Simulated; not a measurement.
Data:

Relaxed NaTaO$_{3}$ (cubic perovskite):

```
NaTaO3
1.0
    7.82976     0.00000     0.00000
    3.91488     3.91488     0.00000
    3.91488     0.00000     3.91488
Na Ta O
2 2 6
Cartesian
  0.00000   0.00000   0.00000
  3.91488   0.00000   0.00000
  9.78720   1.95744   1.95744
  5.87232   1.95744   1.95744
  1.95744   0.00000   1.95744
  5.87232   0.00000   1.95744
  7.82976   1.95744   1.95744
  3.91488   1.95744   1.95744
  1.95744   1.95744   0.00000
  5.87232   1.95744   0.00000
```

A phonon eigenvector at R = (0.5, 0.5, 0.5) is frozen into this cell: atom i moves by Q times the vector below, so Q is the largest atomic displacement, in Å. The cell is held. It is one choice among 3 degenerate patterns. (q is in reciprocal vectors of the primitive cell; the cell shown is doubled to hold the pattern.)

```
atom      x       y       z
----  -----  ------  ------
O5    0.000   0.000   1.000
O6    0.000   0.000  -1.000
O9    0.000  -1.000   0.000
O10   0.000   1.000   0.000
```

Atoms not listed stay in place.

Computed with LDA (plane waves to 420 eV, PAW, scalar-relativistic). k mesh 9×9×9 (Γ-centred), Fermi-Dirac smearing 0.05 eV. The energy includes the smearing's −TS. NaTaO3 is run without spin polarisation. NaTaO3 was relaxed with its symmetry unable to fall. Spin-orbit coupling is left out, though Ta is heavy. ΔE is measured from the undisplaced structure.

The scan covers Q from -0.660 to 0.660 Å in 13 points.

Task: Is this a single well or a double well?

Result: A double well: the undisplaced structure is a maximum between two minima.

Task: Which space group does the distorted structure have?

Result: I4/mcm (No. 140), lowered from Pm-3m.

Task: By a smooth curve, how deep is the well, measured from the undisplaced structure?

Result: 123 meV/cell, cell held fixed.

Task: What is the energy change at Q = 0.660 Å?

Result: 773 meV/cell.

Task: By a smooth curve through the points, how far does the most displaced atom move to reach the deepest minimum?

Result: 0.33 Å from zero.

(For displaced atoms, the force is minus the slope of the energy, and its curvature is a force constant, which sets phonon frequencies.)
